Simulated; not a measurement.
The computed numbers are results of PBE, scalar-relativistic (collinear spin) in a plane-wave PAW code at 420 eV, 12×12×12 k-mesh, Gaussian smearing of 0.05 eV. The datasets are the program's generated set soft_2.

The calculation on XH2, where X is one element, gave:

| Item | Value |
| --- | --- |
| Space group | I4/mmm (No. 139) |
| Conventional cell | a = 4.031 Å, b = 4.031 Å, c = 4.144 Å, α = 90.00°, β = 90.00°, γ = 90.00° |
| Volume | 11.23 Å³/atom |
| Band gap | zero (metallic) |
| Density of states at the Fermi level | 1.1 states/(eV·atom) |
| Magnetic state | non-magnetic |
| Site spin moments | none |
| Bader charges | X 1.27; H -0.64 e |
| f electrons (orthogonalised atomic orbitals) | X 1.62 |
| Formation energy from the elements (0 K, uncorrected) | -0.28 eV/atom |

Sites: X on 2a, H on 4d.

Q: Which element is X?
A. Pa
B. Th
C. Fr
D. At

A: A. X is Pa, so the compound is PaH2.

This is a trial structure made by placing the elements on a prototype's sites, so it needn't be the stable form.

Spin–orbit coupling, which matters for such heavy elements, is left out. The run wasn't fully tested for a lower electronic state.

Timing: 8 of the runs behind this (inputs of 3 atoms) took 17 to 23 s of wall time each (median 19 s), on 2 threads of Arm Neoverse V2. Launch command: `dft run input.yaml --threads 2 --pin off --max-ram 3072MiB --backend cpu --events-out ev --progress --plain --runs-dir out`. The hosts were shared, and the program was a development build.
